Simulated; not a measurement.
Relaxed candidate structures of TaSi₂:

A. P-3m1 (No. 164), hP3; a = 2.9326 Å, b = 2.9326 Å, c = 6.1351 Å, α = 90.00°, β = 90.00°, γ = 120.00°; Ta 1a (0.000, 0.000, 0.000); Si 2d (0.667, 0.333, 0.341)

B. P6/mmm (No. 191), hP3; a = b = 4.3697 Å, c = 2.6284 Å, α = β = 90.00°, γ = 120.00°; Ta 1a (0.000, 0.000, 0.000); Si 2d (0.333, 0.667, 0.500)

C. Pc (No. 7), mP12; a = 6.334 Å, b = 4.848 Å, c = 6.247 Å, α = γ = 90.00°, β = 99.34°; Ta 2a (0.097, 0.620, 0.053); Ta 2a (0.451, 0.131, 0.952); Si 2a (0.664, 0.699, 0.135); Si 2a (0.405, 0.366, 0.302); Si 2a (0.838, 0.240, 0.165); Si 2a (0.045, 0.112, 0.894)…

Task: Rank these by energy per atom (lowest first), as r2SCAN (plane waves to 500 eV, PAW, scalar-relativistic) gives it.

Result: C (reference), A (+0.14 eV/atom), B (+0.17 eV/atom)

The lowest structure calculated, P6₂22, hP9, AFLOW prototype AB2_hP9_180_d_j (C40, as in CrSi2), is not among these; it lies 0.37 eV/atom below the lowest of them. Probably no minimum, since a slightly shaken restart fell lower: P6/mmm, hP3 (by 0.45 eV/atom, to I4/mmm). Each run could gain symmetry but not lose that of its start, so entries can be saddle points. Known forms of TaSi2 include space group No. 181. That form is the mirror image of the P6₂22 structure above and has the same energy. All of these are generated cells (placed on structure types, drawn at random, substituted or restacked) that were not matched to a known phase here. Static energies at zero pressure. Each cell has its own k-point mesh; energy differences are given only to the digits this allows. No spin polarisation in the result.
